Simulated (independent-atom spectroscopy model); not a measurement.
## X-ray reflectivity of HfO₂ / GaAs

Model calculation of the specular X-ray reflectivity by Parratt recursion with Névot-Croce roughness and Henke factors; no beam divergence or background; θ is the grazing angle of incidence, not 2θ. Photon energy 8047.8 eV; layers from the top.

| layer | density (g/cm³) | thickness (nm) | roughness of its top (nm) |
| --- | --- | --- | --- |
| HfO₂ | 8.98 | 4.58 | 0.74 |
| GaAs | 5.32 | substrate | 0.85 |

(θ (°), log₁₀ R): (0.100, -0.02), (0.150, -0.03), (0.200, -0.04), (0.250, -0.06), (0.300, -0.11), (0.350, -0.53), (0.400, -0.79), (0.450, -1.01), (0.500, -1.21), (0.550, -1.42), (0.600, -1.63), (0.650, -1.84), (0.700, -2.06), (0.750, -2.30), (0.800, -2.54), (0.850, -2.80), (0.900, -3.06), (0.950, -3.32), (1.000, -3.54), (1.050, -3.70), (1.100, -3.80), (1.150, -3.85), (1.200, -3.89), (1.250, -3.93), (1.300, -3.99), (1.350, -4.07), (1.400, -4.16), (1.450, -4.27), (1.500, -4.40), (1.550, -4.54), (1.600, -4.70), (1.650, -4.87), (1.700, -5.06), (1.750, -5.25), (1.800, -5.45), (1.850, -5.64), (1.900, -5.82), (1.950, -5.98), (2.000, -6.12), (2.050, -6.23), (2.100, -6.33), (2.150, -6.42), (2.200, -6.52), (2.250, -6.63), (2.300, -6.74), (2.350, -6.87), (2.400, -7.01), (2.450, -7.16), (2.500, -7.33), (2.550, -7.50)

The reflectivity stays below one half from 0.35° on. Away from its ends the grid shows no minima deeper than 0.02 in log₁₀ R, and log₁₀ R is -7.5 at 2.55°.
